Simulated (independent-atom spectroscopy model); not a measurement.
**Angle-resolved photoemission from 0.62 nm Ga₂O₃ on Al₂O₃**

Model calculation of the angle-resolved photoelectron peak ratio of a uniform film on a substrate, with effective attenuation lengths from TPP-2M inelastic mean free paths (nominal band gaps) corrected for elastic scattering by the single-scattering albedo, Dirac-Hartree-Slater cross sections, magic-angle geometry in the dipole approximation. Angles are from the surface normal. Film Ga₂O₃ (5.66 g/cm³) on Al₂O₃ (3.95 g/cm³), photon energy 9251.7 eV, peaks Ga 2s (film) and Al 1s (substrate).

Attenuation lengths: 9.81 nm for the film peak in the film, 9.53 nm for the substrate peak in the film and 12.7 nm in the substrate.

The ratio is R = R∞·[1 − exp(−d/(L_f cos θ))]/exp(−d/(L_s cos θ)), with L_f and L_s the first two lengths and R∞ = 0.9719 the ratio of the bulk signals, which holds the third.

| emission angle (°) | film/substrate ratio |
| --- | --- |
| 0 | 0.0635 |
| 10 | 0.0645 |
| 20 | 0.0677 |
| 30 | 0.0737 |
| 40 | 0.0838 |
| 45 | 0.0911 |
| 50 | 0.101 |
| 55 | 0.114 |
